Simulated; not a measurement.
## Ti₂AlC: computed property card

Ti2AlC:
```
CELL_PARAMETERS angstrom
      3.05541     0.00000     0.00000
     -1.52770     2.64606     0.00000
      0.00000     0.00000    13.71053
ATOMIC_POSITIONS crystal
  Ti 0.33333 0.66667 0.08358
  Ti 0.66667 0.33333 0.91642
  Ti 0.66667 0.33333 0.58358
  Ti 0.33333 0.66667 0.41642
  Al 0.33333 0.66667 0.75000
  Al 0.66667 0.33333 0.25000
  C  0.00000 0.00000 0.00000
  C  0.00000 0.00000 0.50000
```

Space group P6_3/mmc (No. 194); conventional cell a = 3.0554 Å, b = 3.0554 Å, c = 13.7105 Å, α = 90.00°, β = 90.00°, γ = 120.00°.

Method: plane-wave PAW r²SCAN. Geometry: relaxed at this level of theory. Other levels are named where they apply.

**Cell and energy**

```
Quantity                                                      Result
-----------------------------------------------------  -------------
Volume per atom                                             13.86 Å³
Density                                                   4.04 g/cm³
Formation energy from the elements (no fitted shifts)  -0.79 eV/atom
```

**Electronic structure**

```
Item                                                                         Value
------------------------------------  --------------------------------------------
Electronic character                                             metallic (no gap)
Density of states at the Fermi level  0.31 states/eV per atom (mean over ±0.08 eV)
```

**Mechanics**

```
Quantity                                                                                       Result
--------------------------------------------  -------------------------------------------------------
Bulk modulus (Birch–Murnaghan fit)                                                          1460 kbar
Pressure derivative B′                                                                            4.3
Elastic constants (relaxed ions, GPa)         C11 = 322, C12 = 65.2, C13 = 63.2, C33 = 292, C44 = 120
Mechanical stability                                           stable (all eigenvalues of C positive)
Hill bulk and shear moduli                                                            147 and 123 GPa
Young's modulus                                                                               289 GPa
Poisson's ratio                                                                                  0.17
Debye temperature from the elastic constants                                                    754 K
```

**Phonons**

```
Item                                            Value
-----------------------------  ----------------------
Highest zone-centre frequency                80.4 meV
Zone-centre stability          no imaginary mode at Γ
```

**Charges**

```
Property                               Value
-------------  -----------------------------
Bader charges  Ti +1.45, Al -0.83, C -2.06 e
```

The workflow started from a Materials Project entry (that database holds measured and hypothetical structures alike); the Crystallography Open Database copy checked does not list it. Its standing as an ambient phase is unchecked. Symmetry was held in the r²SCAN relaxation. No spin polarisation was allowed. As this level gives no gap, shear constants depend on the k-mesh and smearing (Fermi–Dirac, 0.1 eV here). As this level gives no gap, phonon frequencies hold no LO–TO term and depend on the k-mesh and smearing (Fermi–Dirac, 0.1 eV here). The references are the lowest solids computed at this level, not always the standard phases.

Potentials: the earlier of the program's two PAW sets. The files were generated under PBE; for other functionals the program regenerates the frozen cores, and for LDA and PBEsol the local potential too.
